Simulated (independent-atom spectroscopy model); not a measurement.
## Microprobe k-ratios of Na₄BeAlSi₄ClO₁₂

Material: Na₄BeAlSi₄ClO₁₂, density 2.275 g/cm³ (from a DFT-relaxed cell). k-ratios are calculated against notional pure-element standards by Monte Carlo with 8000 tracks; absorption is included, secondary fluorescence is not, and H to Be give no line. Absorption of lines under 1 keV comes from tables that are poor there, so their k-ratios are uncertain by tens of per cent; lines near an edge of the matrix are ill-defined too.

Beam 15 keV at normal incidence, take-off angle 40°.

```
 line  mass share (%)  k-ratio  k / mass fraction  escaping fraction  mean depth (nm)
Na Kα            19.7    0.118               0.60               0.52              870
Al Kα             5.8   0.0401               0.70               0.66              840
Si Kα            24.0    0.185               0.77               0.72              830
Cl Kα             7.6   0.0605               0.80               0.83              780
 O Kα            41.0    0.211               0.51               0.32              910
```

Run: 0.61 s of CPU time on 1 thread of Intel(R) Xeon(R) Processor @ 2.60GHz (shared host), peak memory 0.87 GiB. The time includes the standards where they had not yet been cached.
